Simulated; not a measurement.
Memo: Self-aligned germanide contacts on shallow junctions

A metal film that reacts with Ge consumes substrate; on a shallow junction the depth consumed per thickness of contact matters as much as the driving force. The reference row is NiGe. 8 nm of metal is deposited and fully reacted. All products have no gap at this level.

Where the numbers come from: volume per atom: PBEsol, relaxed cell; metal volume, Ge volume: PBEsol, the element in its room-temperature structure; ΔH_f: PBEsol, 0 K, against the elements in the same set-up, no fitted corrections.

Whether these are the forms stable at ambient conditions was not checked: PtGe2 (Pnnm, oP6); TaGe2 (P6₂22, hP9). No claim is made that these are known or stable phases: Ni7Ge4 (P-6m2, hP11). Run without spin polarisation: Ni7Ge4 (P-6m2, hP11), NiGe. Spin–orbit coupling is left out unless named. No other phase of the formula is at hand at the same level beside TaGe2 (P6₂22, hP9), Ni7Ge4 (P-6m2, hP11). ΔH_f counts from the lowest computed solid of each element: Ge (Fd-3m), Ni (Fm-3m, ferromagnetic), Pt (Fm-3m), Ta (Im-3m).

Definitions used: Ge consumed = metal thickness × y × V(Ge)/V(metal); product = metal thickness × (1 + y) × V/V(metal); ratio = consumed/product; volume change = product/(metal + consumed) − 1.

Ni7Ge4 (P-6m2, hP11) has y 0.571, volume per atom 12.01 Å³/atom, metal volume 10.38 Å³/atom, Ge volume 22.86 Å³/atom, ΔH_f −0.322 eV/atom. That gives Ge consumed: 8 × 0.571 × 22.86/10.38 = 10.06 nm; product thickness: 8 × (1 + 0.571) × 12.01/10.38 = 14.54 nm; Ge consumed per nm of product: 10.06/14.54 = 0.69; volume change: 100 × (14.54/(8 + 10.06) − 1) = −19 %.

NiGe (Pnma), the reference, has y 1.000, volume per atom 13.10 Å³/atom, metal volume 10.38 Å³/atom, Ge volume 22.86 Å³/atom, ΔH_f −0.371 eV/atom. That gives Ge consumed: 8 × 1.000 × 22.86/10.38 = 17.62 nm; product thickness: 8 × (1 + 1.000) × 13.10/10.38 = 20.19 nm; Ge consumed per nm of product: 17.62/20.19 = 0.87; volume change: 100 × (20.19/(8 + 17.62) − 1) = −21 %.

TaGe2 (P6₂22, hP9) has y 2.000, volume per atom 15.82 Å³/atom, metal volume 17.67 Å³/atom, Ge volume 22.86 Å³/atom, ΔH_f −0.321 eV/atom. That gives Ge consumed: 8 × 2.000 × 22.86/17.67 = 20.70 nm; product thickness: 8 × (1 + 2.000) × 15.82/17.67 = 21.49 nm; Ge consumed per nm of product: 20.70/21.49 = 0.96; volume change: 100 × (21.49/(8 + 20.70) − 1) = −25 %.

PtGe2 (Pnnm, oP6) has y 2.000, volume per atom 17.45 Å³/atom, metal volume 15.04 Å³/atom, Ge volume 22.86 Å³/atom, ΔH_f −0.383 eV/atom. By the same steps, Ge consumed 24.32 nm, product thickness 27.85 nm, Ge consumed per nm of product 0.87, volume change −14 %.

Ranking by Ge consumed per nm of product, lowest first: Ni7Ge4 (P-6m2, hP11) (0.69 ± 0.022), NiGe (0.87 ± 0.028) ≈ PtGe2 (Pnnm, oP6) (0.87 ± 0.028), TaGe2 (P6₂22, hP9) (0.96 ± 0.030). The ± follows from allowances picked for this note (volume per atom 1 %, metal volume 1 %, 3 % for the model), carried to first order and added in quadrature; ≈ joins neighbours closer than their two ± added in quadrature. On this figure 1 of 3 candidates do clearly better than the reference.

The trade-off between low Ge consumed per nm of product and low ΔH_f leaves these rows undominated: Ni7Ge4 (P-6m2, hP11) (0.69, −0.322); PtGe2 (Pnnm, oP6) (0.87, −0.383). The reference is off the front only because its Ge consumed per nm of product is counted as equal to that of PtGe2 (both 0.87), which has the lower ΔH_f.

Decision: Ni7Ge4 (P-6m2, hP11) comes first by Ge consumed per nm of product, and Ni7Ge4 (P-6m2, hP11) is on the front as well. This holds for the figure and assumptions above, and the caveats below decide whether it survives in a device.

Which phase forms first is kinetic; barrier heights, resistivities and agglomeration are not treated. Phases over 50 meV/atom above the lowest one at hand were not drawn (by r²SCAN where it compared them, else by the largest value; a layered or molecular lowest phase counts only with a dispersion term); other phases could lie lower still. Rows were sampled with a lean to familiar crystals, related or not, whatever their agreement with measurement; tables with many equal figures were not kept. Limits of the draw: ΔH_f under −0.03 eV/atom; for ΔH_f, runs without a dispersion term, no Mn, and elements whose lowest cell is their usual one. As a rule kept out of such tables: 4f compounds, open-shell compounds run without a Hubbard term, cells found unstable in the tests at hand, cells close to a higher symmetry, and runs set to a pressure or over 12 % in volume from the crystal's fullest run.
